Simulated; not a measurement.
# Sensitivity of the gradients in Y3Tl5 to the input

This input was run with an electronic-structure code:

```yaml
crystal:
  lattice:
    - [4.99679505, -4.0665906, 0.0]
    - [4.99679505, 4.0665906, 0.0]
    - [0.0, 0.0, 10.50658173]
  atoms:
    - { symbol: "Y", position: [0.20429152, 0.20429152, 0.0] }
    - { symbol: "Y", position: [0.79570848, 0.79570848, 0.0] }
    - { symbol: "Y", position: [0.79570848, 0.79570848, 0.5] }
    - { symbol: "Y", position: [0.20429152, 0.20429152, 0.5] }
    - { symbol: "Y", position: [0.38271743, 0.61728257, 0.25] }
    - { symbol: "Y", position: [0.61728257, 0.38271743, 0.75] }
    - { symbol: Tl, position: [0.92684959, 0.5138316, 0.25] }
    - { symbol: Tl, position: [0.07315041, 0.4861684, 0.75] }
    - { symbol: Tl, position: [0.4861684, 0.07315041, 0.25] }
    - { symbol: Tl, position: [0.5138316, 0.92684959, 0.75] }
    - { symbol: Tl, position: [0.99377084, 0.00622916, 0.25] }
    - { symbol: Tl, position: [0.00622916, 0.99377084, 0.75] }
    - { symbol: Tl, position: [0.69499887, 0.30500113, 0.03874083] }
    - { symbol: Tl, position: [0.30500113, 0.69499887, 0.96125917] }
    - { symbol: Tl, position: [0.30500113, 0.69499887, 0.53874083] }
    - { symbol: Tl, position: [0.69499887, 0.30500113, 0.46125917] }
kpoints:
  mp_grid: { grid: [5, 5, 3], shift: [0.5, 0.5, 0.5] }
scf:
  occupations: { method: fermi_dirac, width: 0.05 }
hamiltonian:
  xc: pbe
  pseudopotentials: { kind: paw }
  dispersion: d4
output:
  forces: true
  stress: true
  populations: true
  efg: { contact_densities: true }
```

It converged. Of its output the block on the nuclei alone is shown, without the SCF iterations, energies, forces and stress (one atom of each set):

```
--- PAW observables at the nuclei: V_zz in 10²¹ V/m², potentials from the cell's mean, atoms counted from 1 ---
  atom   1  Y  V_zz =    -1.908105   η = 0.7948   by run symmetry: allowed
            electrostatic potential = -5718.722057 V   contact ρ = 443888.692086 e/Å³
  atom   5  Y  V_zz =    +0.929772   η = 0.9998   by run symmetry: allowed
            electrostatic potential = -5718.947002 V   contact ρ = 443891.052923 e/Å³
  atom   7  Tl V_zz =   +19.890336   η = 0.0103   by run symmetry: allowed
            electrostatic potential = -17136.022650 V   contact ρ = 15283491.222990 e/Å³
  atom  11  Tl V_zz =   -20.168506   η = 0.0288   by run symmetry: allowed
            electrostatic potential = -17135.975564 V   contact ρ = 15283525.695954 e/Å³
  atom  13  Tl V_zz =   +13.116813   η = 0.0042   by run symmetry: allowed
            electrostatic potential = -17136.000928 V   contact ρ = 15283481.325591 e/Å³
```

Problem. Can these gradients be trusted, and how do they compare with a run on standard settings?

Solution. As results of these settings, within the limits told below. Against the standard input the change is `hamiltonian.dispersion`: not typed → d4; `kpoints.mp_grid.shift`: not typed → [0.5, 0.5, 0.5]. A site carries the number of its first atom; V_zz in 10²¹ V/m².

```
site  atom  V_zz standard  η standard  V_zz here  η here
  Y1     1          -1.93        0.83      -1.91    0.79
  Y5     5           0.90        0.99       0.93    1.00
 Tl7     7           21.5        0.01      19.89    0.01
Tl11    11          -21.3        0.16      -20.2    0.03
Tl13    13          14.13        0.11      13.12    0.00
```

The largest change of V_zz is on Tl7, from 21.5 to 19.89. In per cent, |V_zz| changes by -8 to -5 on Tl (all sites that start above 2). The dispersion term itself leaves the density as it is. SCF iterations: 7 and 7.

On the reference run: The run finds no gap above 0.1 eV (a metal, or nearly one), so the gradients can move by 10 % or more with the k-mesh. Spin–orbit coupling is left out, which by the program's warning shifts gradients at and beside heavy atoms such as Tl by some per cent, and by up to a factor of two.

Of two timed runs behind this (inputs of 16 atoms), the shorter took 66 s of wall time and the longer 68 s, on one thread of Arm Neoverse V2. Launch command: `dft run input.yaml --threads 1 --pin off --max-ram 3072MiB --backend cpu --events-out ev --progress --plain --runs-dir out`. The hosts were shared, and the program was a development build.
